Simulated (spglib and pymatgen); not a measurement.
CaAlSiH in P3m1

Space group P3m1 (No. 156); a = b = 4.143 Å, c = 4.698 Å, α = β = 90.00°, γ = 120.00°

```tsv
atom	site	symmetry	x	y	z
Ca	1a	3m.	0.0000	0.0000	0.9999
Al	1c	3m.	0.6667	0.3333	0.4571
Si	1b	3m.	0.3333	0.6667	0.5659
H	1c	3m.	0.6667	0.3333	0.0838
```

The cell is strained by -3 % along [111]; perpendicular directions and fractional coordinates are kept.

Which space group has the crystal after this change?

Triclinic, point group 1 (order 1, from 6), Pearson symbol aP4. Sites in one of the equivalent settings:

Space group P1 (No. 1); a = 4.0894 Å, b = 4.1299 Å, c = 4.6195 Å, α = 89.14°, β = 88.27°, γ = 60.32°

```
atom  site  symmetry       x       y       z
----  ----  --------  ------  ------  ------
Ca      1a         1  0.0000  0.0000  0.0001
Al      1a         1  0.3333  0.3333  0.5429
Si      1a         1  0.6667  0.6667  0.4341
H       1a         1  0.3333  0.3333  0.9162
```

Structure: Materials Project mp-568177, relaxed with DFT. Worked out with spglib and pymatgen to 0.01 Å.
